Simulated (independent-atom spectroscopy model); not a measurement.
# X-ray reflectivity of Sc / MgF₂ / HfN / Si

Model calculation of the specular X-ray reflectivity by Parratt recursion with Névot-Croce roughness and Henke factors; no beam divergence or background; θ is the grazing angle of incidence, not 2θ. Photon energy 8047.8 eV; layers from the top.

```
layer  density (g/cm³)  thickness (nm)  roughness of its top (nm)
   Sc             2.85            5.01                       0.46
 MgF₂             2.88            29.8                       0.33
  HfN            12.67            40.5                       0.76
   Si             2.33       substrate                       0.32
```

```csv
θ (°),log₁₀ R
0.06,-0.01
0.07,-0.02
0.08,-0.02
0.09,-0.02
0.1,-0.02
0.11,-0.03
0.12,-0.03
0.13,-0.03
0.14,-0.04
0.15,-0.04
0.16,-0.04
0.17,-0.05
0.18,-0.05
0.19,-0.06
0.2,-0.06
0.21,-0.07
0.22,-0.08
0.23,-0.09
0.24,-0.11
0.25,-0.15
0.26,-0.27
0.27,-0.32
0.28,-0.14
0.29,-0.13
0.3,-0.15
0.31,-0.18
0.32,-0.22
0.33,-0.22
0.34,-0.18
0.35,-0.14
0.36,-0.14
0.37,-0.15
0.38,-0.18
0.39,-0.22
0.4,-0.25
0.41,-0.28
0.42,-0.29
0.43,-0.29
0.44,-0.32
0.45,-0.40
0.46,-0.54
0.47,-0.65
0.48,-0.81
0.49,-1.12
0.5,-1.40
0.51,-1.35
0.52,-1.20
0.53,-1.15
0.54,-1.24
0.55,-1.46
0.56,-1.52
0.57,-1.36
0.58,-1.29
0.59,-1.40
0.6,-1.68
0.61,-2.15
0.62,-2.75
0.63,-2.96
0.64,-2.28
0.65,-1.82
```

The reflectivity stays below one half from 0.44° on. Away from its ends the grid shows 5 minima deeper than 0.02 in log₁₀ R, and log₁₀ R is -1.8 at 0.65°.
